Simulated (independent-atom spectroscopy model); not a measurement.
X-ray reflectivity of WS₂ / Si

Simulated: specular X-ray reflectivity by Parratt recursion with Névot-Croce roughness and Henke factors; no beam divergence or background; θ is the grazing angle of incidence, not 2θ. Photon energy 6930.3 eV; layers from the top.

```
layer  density (g/cm³)  thickness (nm)  roughness of its top (nm)
  WS₂             6.78            10.2                       0.28
   Si             2.33       substrate                       0.43
```

| θ (°) | log₁₀ R |
| --- | --- |
| 0.1 | -0.02 |
| 0.15 | -0.03 |
| 0.2 | -0.04 |
| 0.25 | -0.07 |
| 0.3 | -0.14 |
| 0.35 | -0.23 |
| 0.4 | -0.37 |
| 0.45 | -0.59 |
| 0.5 | -0.91 |
| 0.55 | -1.37 |
| 0.6 | -2.00 |
| 0.65 | -2.51 |
| 0.7 | -2.26 |
| 0.75 | -2.06 |
| 0.8 | -2.02 |
| 0.85 | -2.08 |
| 0.9 | -2.24 |
| 0.95 | -2.48 |
| 1 | -2.85 |
| 1.05 | -3.32 |
| 1.1 | -3.53 |
| 1.15 | -3.26 |
| 1.2 | -3.05 |
| 1.25 | -2.95 |
| 1.3 | -2.96 |
| 1.35 | -3.04 |
| 1.4 | -3.21 |
| 1.45 | -3.46 |
| 1.5 | -3.82 |
| 1.55 | -4.17 |
| 1.6 | -4.11 |
| 1.65 | -3.86 |
| 1.7 | -3.70 |
| 1.75 | -3.63 |
| 1.8 | -3.64 |
| 1.85 | -3.73 |
| 1.9 | -3.90 |
| 1.95 | -4.15 |
| 2 | -4.46 |
| 2.05 | -4.69 |

The reflectivity stays below one half from 0.4° on. Away from its ends the grid shows 3 minima deeper than 0.02 in log₁₀ R, and log₁₀ R is -4.7 at 2.05°.
